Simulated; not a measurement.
TbGa3Ru:
```
TbGa3Ru
1.0
    6.37779     0.00000     0.00000
    0.00000     6.37779     0.00000
    0.00000     0.00000     6.37779
Tb Ga Ru
3 9 3
Direct
  0.50000   0.50000   0.00000
  0.00000   0.50000   0.50000
  0.50000   0.00000   0.50000
  0.50000   0.50000   0.50000
  0.20958   0.20958   0.79042
  0.79042   0.79042   0.20958
  0.79042   0.20958   0.79042
  0.20958   0.79042   0.20958
  0.79042   0.79042   0.79042
  0.20958   0.20958   0.20958
  0.20958   0.79042   0.79042
  0.79042   0.20958   0.20958
  0.00000   0.00000   0.50000
  0.50000   0.00000   0.00000
  0.00000   0.50000   0.00000
```
The run started spin-polarised and ended ferromagnetic.

Relaxed with r²SCAN. Special points in fractions of this cell's reciprocal vectors: Γ (0.000, 0.000, 0.000); X (0.000, 0.500, 0.000); M (0.500, 0.500, 0.000); R (0.500, 0.500, 0.500).

Q: List the band energies nearest the Fermi level at these points for DFT-r²SCAN with PAW potentials.

A: In eV from the Fermi level; about four levels below and three above (degenerate sets whole), none deeper than 8.9 eV; points with the same levels are listed once.

```
k                                  below                above
---  -----------------------------------  -------------------
Γ ↑              -1.27 -1.27 -1.27 -0.88       0.49 0.49 0.49
X ↑        -1.10 -1.10 -0.96 -0.37 -0.01       0.50 0.50 0.90
M ↑              -0.40 -0.40 -0.35 -0.13       0.09 0.15 1.41
R ↑              -1.03 -0.74 -0.74 -0.74       1.84 1.84 1.84
Γ ↓        -1.17 -1.17 -1.17 -0.53 -0.53  0.21 0.53 0.53 0.53
X ↓              -0.73 -0.68 -0.66 -0.50       0.23 0.23 0.29
M ↓              -0.29 -0.28 -0.23 -0.23  0.01 0.11 0.72 0.72
R ↓  -0.54 -0.54 -0.54 -0.42 -0.42 -0.42       0.62 0.62 0.62
```

Space group Pm-3m. The workflow started from a Materials Project entry (that database holds measured and hypothetical structures alike); the Crystallography Open Database copy checked does not list it. Its standing as an ambient phase is unchecked. Symmetry was held in the r²SCAN relaxation; its stability against distortions is not shown here. The final state is ferromagnetic, the only order run, not a proven ground state. Caveat: open 4f shells can settle in a state that is not the lowest. Other orbital occupations within this spin state were not tried. No Hubbard U is applied. Scalar-relativistic: spin–orbit coupling is off unless named, which matters more the heavier the elements.

Potentials: the later of the program's two PAW sets.
